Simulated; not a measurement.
Input and command of a calculation (plane waves; scalar-relativistic PAW potentials unless the input names others):

```yaml
crystal:
  lattice:
    - [0.0, 5.9286145131, 5.9286145131]
    - [5.9286145131, 0.0, 5.9286145131]
    - [5.9286145131, 5.9286145131, 0.0]
  atoms:
    - { symbol: Cs, position: [0.75, 0.75, 0.75] }
    - { symbol: Cs, position: [0.25, 0.25, 0.25] }
    - { symbol: "Y", position: [0.0, 0.0, 0.0] }
    - { symbol: Au, position: [0.5, 0.5, 0.5] }
    - { symbol: I, position: [0.7396384902, 0.2434941626, 0.2603615098] }
    - { symbol: I, position: [0.2434941626, 0.2603615098, 0.7565058374] }
    - { symbol: I, position: [0.2603615098, 0.7565058374, 0.7396384902] }
    - { symbol: I, position: [0.2519278362, 0.7480721638, 0.2519278362] }
    - { symbol: I, position: [0.7480721638, 0.2519278362, 0.7480721638] }
    - { symbol: I, position: [0.7565058374, 0.7396384902, 0.2434941626] }
basis:
  ecutwfc: 420
kpoints:
  mp_grid: { grid: [4, 4, 4] }
hamiltonian:
  xc: pbesol
scf:
  occupations: { method: gaussian, width: 0.05 }
  max_iter: 60
output:
  forces: true
  eigenvalues: true
  stress: true
magnetization:
  spin_polarized: [1, 2]
```

```bash
dft run input.yaml --threads 2 --pin off --max-ram 5120MiB --backend cpu --events-out ev --progress --plain --runs-dir out
```

Problem. Will this input run?

Solution. The program refuses it, because of a value of the wrong type (magnetization.spin_polarized: not typed → [1, 2]). Without that key it is accepted.

Abridged log:
```
Error: YAML parse error: error: line 31 column 19: expected string scalar
  --> <input>:31:19
   |
29 |   stress: true
30 | magnetization:
31 |   spin_polarized: [1, 2]
   |                   ^ expected string scalar
```